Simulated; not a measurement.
Pd:
```
Pd
1.0
    2.62683     0.00000     0.00000
   -1.31342     2.27490     0.00000
    0.00000     0.00000    26.00000
Pd
1
Cartesian
  0.00000   0.00000  13.00000
```
The layer is periodic in x and y and isolated along z.

Relaxed with PBE. Special points in fractions of this cell's reciprocal vectors: Γ (0.000, 0.000, 0.000); M (0.500, 0.000, 0.000); K (0.333, 0.333, 0.000).

Task: List the band energies nearest the Fermi level at these points for PBE with spin–orbit coupling (plane waves, PAW).

Result: In eV from the Fermi level; about four levels below and three above (degenerate sets whole), none deeper than 8.9 eV; … stands for higher levels left out; points with the same levels are listed once.

```csv
k,below,above
Γ,-2.09 -2.09 -1.47 -1.47,0.04 0.04 0.26 0.26
M,-0.55 -0.55 -0.25 -0.25,0.95 0.95 3.83 3.83
K,-1.84 -1.84 -0.35 -0.35,…
```

Space group P6/mmm (flat triangular-type). The layer was typed in or built on a layer type; whether it exists free-standing was not checked. It is flat by the symmetry kept. The PBE relaxation kept the symmetry of its start; whether a distortion lowers the energy is not shown. The workflow began spin-polarised and lost its moments. The cell computed holds one magnetic atom, so no antiferromagnetic order was within reach.

Potentials: the later of the program's two PAW sets.
